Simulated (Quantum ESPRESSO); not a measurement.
# SiPF3O3: one run as intended and one with a planted mistake

Computed values, not a measurement. The program is pw.x of Quantum ESPRESSO 7.5 (plane-wave density functional theory). The cell is made up: 8 atoms on a quartz lattice with one site empty, with randomly drawn elements, strain and displacements, not relaxed. PseudoDojo standard norm-conserving files (v0.5 for PBE, v0.4.1 for LDA and PBEsol) set the functional; there is no spin polarisation, spin-orbit coupling or dispersion term, and the masses in the input are unused placeholders.

Intended input:

```
&control calculation='scf', pseudo_dir='./dojo.nc.sr.pbe.v0_5.standard.upf', outdir='./o', disk_io='medium', tprnfor=.true., tstress=.true. /
&system ibrav=0, nat=8, ntyp=4, nbnd=30, ecutwfc=84.00895049, nosym=.true., tot_charge=0,
 occupations='smearing', smearing='fd', degauss=0.0018374661
/
&electrons conv_thr=7.350e-09, electron_maxstep=60, /
ATOMIC_SPECIES
F 1.0 F.upf
O 1.0 O.upf
P 1.0 P.upf
Si 1.0 Si.upf
CELL_PARAMETERS angstrom
5.082 0.0 0.0
-2.541 4.4012 0.0
0.0 0.0 5.5781
ATOMIC_POSITIONS angstrom
Si 2.4727 0.0533 3.7446
P 1.3601 2.2783 0.0299
F 1.4383 1.2142 4.3984
O 3.2911 0.6757 2.5481
O 2.7252 2.5471 0.5941
F 0.2943 1.8713 1.2282
F -1.1098 3.2562 3.0815
O 0.8258 3.794 4.8818
K_POINTS automatic
5 5 4 1 1 1
```

The log is shortened where brackets say so; the opening notice, blank lines, dates and the lines on written files are dropped, and the path of the files is cut. It prints rydbergs, bohrs and kilobars, and counts compression as positive stress. Where no state is partly filled, the Fermi energy that it prints is only some level between the filled and the empty states on the mesh, and need not lie in the true gap.

Log of the intended run:

```
     Program PWSCF v.7.5
     Parallel version (MPI & OpenMP), running on       1 processor cores
     Number of MPI processes:                 1
     Threads/MPI process:                     1
     [start-up lines left out]
     bravais-lattice index     =            0
     lattice parameter (alat)  =       9.6036  a.u.
     unit-cell volume          =     841.9546 (a.u.)^3
     number of atoms/cell      =            8
     number of atomic types    =            4
     number of electrons       =        48.00
     number of Kohn-Sham states=           30
     kinetic-energy cutoff     =      84.0090  Ry
     charge density cutoff     =     336.0358  Ry
     scf convergence threshold =      7.3E-09
     mixing beta               =       0.7000
     number of iterations used =            8  plain     mixing
     Exchange-correlation= PBE
                           (   1   4   3   4   0   0   0)
     [axes and pseudopotential details left out]
   Cartesian axes
     site n.     atom                  positions (alat units)
         1        Si     tau(   1) = (   0.4865604   0.0104880   0.7368359  )
         2        P      tau(   2) = (   0.2676309   0.4483078   0.0058835  )
         3        F      tau(   3) = (   0.2830185   0.2389217   0.8654860  )
         4        O      tau(   4) = (   0.6475994   0.1329595   0.5013971  )
         5        O      tau(   5) = (   0.5362456   0.5012003   0.1169028  )
         6        F      tau(   6) = (   0.0579103   0.3682212   0.2416765  )
         7        F      tau(   7) = (  -0.2183786   0.6407320   0.6063558  )
         8        O      tau(   8) = (   0.1624951   0.7465565   0.9606061  )
     number of k points=    50  Fermi-Dirac smearing, width (Ry)=  0.0018
                       cart. coord. in units 2pi/alat
        k(    1) = (   0.1000000   0.1732028   0.1138829), wk =   0.0400000
        k(    2) = (   0.1000000   0.1732028   0.3416486), wk =   0.0400000
     [further k points left out]
     Dense  grid:    87613 G-vectors     FFT dimensions: (  60,  60,  64)
     Estimated max dynamical RAM per process >     110.48 MB
     Initial potential from superposition of free atoms
     starting charge      47.9992, renormalised to      48.0000
     Starting wfcs are   32 randomized atomic wfcs
     total cpu time spent up to now is       16.5 secs
     per-process dynamical memory:    83.1 Mb
     Self-consistent Calculation
     iteration #  1     ecut=    84.01 Ry     beta= 0.70
     Davidson diagonalization with overlap
     ethr =  1.00E-02,  avg # of iterations =  3.0
     total cpu time spent up to now is       61.4 secs
     total energy              =    -268.39348488 Ry
     estimated scf accuracy    <       2.37409018 Ry
     iteration #  2     ecut=    84.01 Ry     beta= 0.70
     Davidson diagonalization with overlap
     ethr =  4.95E-03,  avg # of iterations =  3.0
     total cpu time spent up to now is      104.5 secs
     total energy              =    -267.45000190 Ry
     estimated scf accuracy    <      10.59915076 Ry
     [iterations 3 to 12 left out]
     iteration # 13     ecut=    84.01 Ry     beta= 0.70
     Davidson diagonalization with overlap
     ethr =  6.92E-10,  avg # of iterations =  3.0
     total cpu time spent up to now is      477.4 secs
     total energy              =    -269.53102980 Ry
     estimated scf accuracy    <       0.00000012 Ry
     iteration # 14     ecut=    84.01 Ry     beta= 0.70
     Davidson diagonalization with overlap
     ethr =  2.49E-10,  avg # of iterations =  1.2
     total cpu time spent up to now is      497.8 secs
     End of self-consistent calculation
     [lines on levels left out]
     the Fermi energy is     2.2023 ev
!    total energy              =    -269.53102981 Ry
     estimated scf accuracy    <          5.0E-09 Ry
     smearing contrib. (-TS)   =      -0.00000000 Ry
     internal energy E=F+TS    =    -269.53102981 Ry
     The total energy is F=E-TS. E is the sum of the following terms:
     one-electron contribution =    -158.80826600 Ry
     hartree contribution      =     101.63740591 Ry
     xc contribution           =     -65.40580264 Ry
     ewald contribution        =    -146.95436708 Ry
     convergence has been achieved in  14 iterations
     Forces acting on atoms (cartesian axes, Ry/au):
     atom    1 type  4   force =     0.05231829   -0.14087758   -0.28357546
     atom    2 type  3   force =     0.03678686    0.25861122    0.21533710
     atom    3 type  1   force =    -0.09722177   -0.00192644   -0.01355429
     atom    4 type  2   force =    -0.04007120   -0.00969019    0.07446849
     atom    5 type  2   force =    -0.09529856   -0.03883038   -0.07023417
     atom    6 type  1   force =     0.06147890    0.00506717   -0.12572678
     atom    7 type  1   force =     0.03993734    0.08689886    0.08582310
     atom    8 type  2   force =     0.04207014   -0.15925265    0.11746202
     Total force =     0.571893     Total SCF correction =     0.000102
     Computing stress (Cartesian axis) and pressure
          total   stress  (Ry/bohr**3)                   (kbar)     P=      -38.58
  -0.00034970  -0.00037749   0.00004045          -51.44      -55.53        5.95
  -0.00037749  -0.00021169   0.00030031          -55.53      -31.14       44.18
   0.00004045   0.00030031  -0.00022537            5.95       44.18      -33.15
     init_run     :     15.50s CPU     16.35s WALL (       1 calls)
     electrons    :    464.05s CPU    481.33s WALL (       1 calls)
     forces       :      4.41s CPU      4.50s WALL (       1 calls)
     stress       :     17.96s CPU     18.06s WALL (       1 calls)
     [timing details left out]
     PWSCF        :   8m22.23s CPU   8m40.83s WALL
     JOB DONE.
```

A second run has one planted mistake: the files are those of another functional. The input lines that differ, file-writing options aside:

```
- &control calculation='scf', pseudo_dir='./dojo.nc.sr.pbe.v0_5.standard.upf', outdir='./o', disk_io='medium', tprnfor=.true., tstress=.true. /
+ &control calculation='scf', pseudo_dir='./dojo.nc.sr.pbesol.v0_4_1.standard.upf', outdir='./o', disk_io='medium', tprnfor=.true., tstress=.true. /
```

Its log:

```
     Program PWSCF v.7.5
     Parallel version (MPI & OpenMP), running on       1 processor cores
     Number of MPI processes:                 1
     Threads/MPI process:                     1
     [start-up lines left out]
     bravais-lattice index     =            0
     lattice parameter (alat)  =       9.6036  a.u.
     unit-cell volume          =     841.9546 (a.u.)^3
     number of atoms/cell      =            8
     number of atomic types    =            4
     number of electrons       =        48.00
     number of Kohn-Sham states=           30
     kinetic-energy cutoff     =      84.0090  Ry
     charge density cutoff     =     336.0358  Ry
     scf convergence threshold =      7.3E-09
     mixing beta               =       0.7000
     number of iterations used =            8  plain     mixing
     Exchange-correlation= PBESOL
                           (   1   4  10   8   0   0   0)
     [axes and pseudopotential details left out]
   Cartesian axes
     site n.     atom                  positions (alat units)
         1        Si     tau(   1) = (   0.4865604   0.0104880   0.7368359  )
         2        P      tau(   2) = (   0.2676309   0.4483078   0.0058835  )
         3        F      tau(   3) = (   0.2830185   0.2389217   0.8654860  )
         4        O      tau(   4) = (   0.6475994   0.1329595   0.5013971  )
         5        O      tau(   5) = (   0.5362456   0.5012003   0.1169028  )
         6        F      tau(   6) = (   0.0579103   0.3682212   0.2416765  )
         7        F      tau(   7) = (  -0.2183786   0.6407320   0.6063558  )
         8        O      tau(   8) = (   0.1624951   0.7465565   0.9606061  )
     number of k points=    50  Fermi-Dirac smearing, width (Ry)=  0.0018
                       cart. coord. in units 2pi/alat
        k(    1) = (   0.1000000   0.1732028   0.1138829), wk =   0.0400000
        k(    2) = (   0.1000000   0.1732028   0.3416486), wk =   0.0400000
     [further k points left out]
     Dense  grid:    87613 G-vectors     FFT dimensions: (  60,  60,  64)
     Estimated max dynamical RAM per process >     110.48 MB
     Initial potential from superposition of free atoms
     starting charge      47.9992, renormalised to      48.0000
     Starting wfcs are   32 randomized atomic wfcs
     total cpu time spent up to now is       13.1 secs
     per-process dynamical memory:    83.1 Mb
     Self-consistent Calculation
     iteration #  1     ecut=    84.01 Ry     beta= 0.70
     Davidson diagonalization with overlap
     ethr =  1.00E-02,  avg # of iterations =  3.0
     total cpu time spent up to now is       53.4 secs
     total energy              =    -267.54170413 Ry
     estimated scf accuracy    <       2.27646149 Ry
     iteration #  2     ecut=    84.01 Ry     beta= 0.70
     Davidson diagonalization with overlap
     ethr =  4.74E-03,  avg # of iterations =  3.0
     total cpu time spent up to now is       91.7 secs
     total energy              =    -266.59134624 Ry
     estimated scf accuracy    <      10.52032441 Ry
     [iterations 3 to 12 left out]
     iteration # 13     ecut=    84.01 Ry     beta= 0.70
     Davidson diagonalization with overlap
     ethr =  7.04E-10,  avg # of iterations =  3.0
     total cpu time spent up to now is      455.5 secs
     total energy              =    -268.64125038 Ry
     estimated scf accuracy    <       0.00000011 Ry
     iteration # 14     ecut=    84.01 Ry     beta= 0.70
     Davidson diagonalization with overlap
     ethr =  2.29E-10,  avg # of iterations =  1.1
     total cpu time spent up to now is      478.8 secs
     End of self-consistent calculation
     [lines on levels left out]
     the Fermi energy is     2.1172 ev
!    total energy              =    -268.64125038 Ry
     estimated scf accuracy    <          4.7E-09 Ry
     smearing contrib. (-TS)   =      -0.00000000 Ry
     internal energy E=F+TS    =    -268.64125038 Ry
     The total energy is F=E-TS. E is the sum of the following terms:
     one-electron contribution =    -158.55742960 Ry
     hartree contribution      =     101.12349734 Ry
     xc contribution           =     -64.25295104 Ry
     ewald contribution        =    -146.95436708 Ry
     convergence has been achieved in  14 iterations
     Forces acting on atoms (cartesian axes, Ry/au):
     atom    1 type  4   force =     0.05097640   -0.14085962   -0.28169548
     atom    2 type  3   force =     0.03783734    0.25559934    0.21542117
     atom    3 type  1   force =    -0.09226651    0.00060632   -0.00859685
     atom    4 type  2   force =    -0.04473888   -0.01114863    0.08031820
     atom    5 type  2   force =    -0.10593598   -0.04212154   -0.07407457
     atom    6 type  1   force =     0.06831437    0.00889558   -0.13397537
     atom    7 type  1   force =     0.04578331    0.09173433    0.08828873
     atom    8 type  2   force =     0.04002995   -0.16270578    0.11431417
     Total force =     0.576848     Total SCF correction =     0.000102
     Computing stress (Cartesian axis) and pressure
          total   stress  (Ry/bohr**3)                   (kbar)     P=      -61.44
  -0.00050028  -0.00037654   0.00004511          -73.59      -55.39        6.64
  -0.00037654  -0.00036561   0.00029792          -55.39      -53.78       43.83
   0.00004511   0.00029792  -0.00038711            6.64       43.83      -56.95
     init_run     :     12.65s CPU     12.95s WALL (       1 calls)
     electrons    :    443.67s CPU    465.71s WALL (       1 calls)
     forces       :      5.07s CPU      5.18s WALL (       1 calls)
     stress       :     16.66s CPU     16.76s WALL (       1 calls)
     [timing details left out]
     PWSCF        :   7m58.30s CPU   8m21.04s WALL
     JOB DONE.
```

|  | intended run | run with the mistake |
| --- | --- | --- |
| free energy (eV) | -3667.156 | -3655.050 |
| smearing term -TS (eV) | 0.0000 | 0.0000 |
| pressure (GPa) | -3.86 | -6.14 |
| largest force component (eV/Å) | 7.291 | 7.243 |
| largest change of a force component (eV/Å) |  | 0.273 |
| iterations | 14 | 14 |

For scale, a rerun of the intended cell at 1437 eV and a 7 x 7 x 6 mesh moved values by no more than 0.003 eV in energy, 0.02 GPa in stress and 0.002 eV/Å in force. Files of another functional have another zero of energy, so the energy change says nothing on stability.